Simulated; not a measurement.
Y₂Cl₃ and its competing phases

Level of theory: DFT PBE, scalar-relativistic, plane waves, PAW. Settings: cutoff 420 eV, Γ-centred meshes spaced at most about 0.3 Å⁻¹, and about 0.25 Å⁻¹ or finer for metals (2π included), Gaussian smearing. No spin polarisation.

Energies over the elements count from the elements' standard structures at the same level (Cl₂ as a molecule), with no fitted energy shifts.

Temperature and zero-point effects are left out. In P4/mmm an odd number of electrons in the primitive cell allows no gap without spin; a larger cell or a magnetic state could open one. A magnetic state wasn't ruled out in cells without spin, among them P4/mmm.

The competitors are the elements and 3 reference phases of this chemical system (from databases or known types: Y2Cl3, YCl, YCl3), relaxed at the same level; other known phases may be missing.

The candidate was reached from: random cell.

```
Y Cl
1.0
     5.49081    0.00000    0.00000
     0.00000    5.49081    0.00000
     0.00000    0.00000    5.15727
Y Cl
2 3
Direct
  0.50000 0.50000 0.50000
  0.00000 0.00000 0.50000
  0.00000 0.50000 0.50000
  0.50000 0.00000 0.50000
  0.00000 0.00000 0.00000
```

Question: Is it stable, and against what?

Answer: Not the lowest form: another structure of the same formula lies lower. Its formation energy is -1.407 eV/atom. The lowest competing phase at this composition is this:

| phase | space group | source | share of atoms | ΔE_f (eV/atom) |
| --- | --- | --- | --- | --- |
| Y2Cl3 | C2/m (No. 12) | Materials Project | 1.0000 | -1.906 |

The candidate lies 0.50 eV/atom above this phase. The candidate matches no cell in the subsets of the Crystallography Open Database and the Materials Project at hand. A phase this far over the hull is unlikely to be made.
